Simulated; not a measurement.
PbI2 in space group R-3m (No. 166; Pb on 3a, I on 6c) is relaxed with PBE (plane waves, PAW). What lattice parameters of the conventional cell result?

a = 4.674 Å, c = 23.643 Å.

Give the free coordinates with the occupied sites.

In one choice of origin and axes:

```csv
atom,site,symmetry,x,y,z
Pb,3a,-3m,0.0000,0.0000,0.0000
I,6c,3m,0.0000,0.0000,0.2547
```

Is it a metal or does it have a gap at this level?

A gap of 2.44 eV, indirect.

The workflow started from a Materials Project entry (that database holds measured and hypothetical structures alike); the Crystallography Open Database files this formula in space group No. 166, but the cells were not matched. It is not the phase usual at ambient conditions (space group No. 164). Symmetry was held in the PBE relaxation; its stability against distortions is not shown here. The volume lies over 15 % above that of the usual cell of this phase: another minimum, or an error of the functional. A crystal of weakly bound layers computed without a dispersion correction: the cell and the soft elastic constants depend strongly on that. Spin–orbit coupling is left out wherever it is not named.

Potentials: the later of the program's two PAW sets.
